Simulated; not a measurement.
FeS2:
```cif
data_Fe2S4
_chemical_formula_sum 'Fe2 S4'
_space_group_name_H-M_alt 'Pnnm'
_space_group_IT_number 58
_space_group_name_Hall '-P 2 2n'
_cell_length_a 4.43877
_cell_length_b 5.40953
_cell_length_c 3.38957
_cell_angle_alpha 90.000
_cell_angle_beta 90.000
_cell_angle_gamma 90.000
loop_
_atom_site_label
_atom_site_type_symbol
_atom_site_symmetry_multiplicity
_atom_site_Wyckoff_symbol
_atom_site_fract_x
_atom_site_fract_y
_atom_site_fract_z
_atom_site_occupancy
Fe1 Fe 2 a 0.00000 0.00000 0.00000 1
S1 S 4 g 0.20626 0.37517 0.00000 1
```

Relaxed with PBE.

**Question.** Decompose the optical modes at the zone centre into irreducible representations, and say which are infrared and Raman allowed.

**Answer.** Point group mmm: Γ_opt = 2Ag + 2Au + 2B1g + B1u + B2g + 3B2u + B3g + 3B3u. Infrared: B1u, B2u, B3u. Raman: Ag, B1g, B2g, B3g.

**Question.** Assign frequencies (DFPT, PBE in a plane-wave PAW code; without the LO–TO term).

**Answer.** Au 202, B2u 248, B3u 287, Ag 304, B2u 317, B3g 320, B2g 322, B3u 362, Au 365, B3u 366, Ag 377, B1g 378, B2u 390, B1u 398, B1g 456 cm⁻¹.

Subscripts of B labels follow the axes of the standard setting.

The PBE relaxation kept the symmetry of its start; phonons on a q-mesh show no instability. The workflow began spin-polarised and lost its moments.

Potentials: the later of the program's two PAW sets.
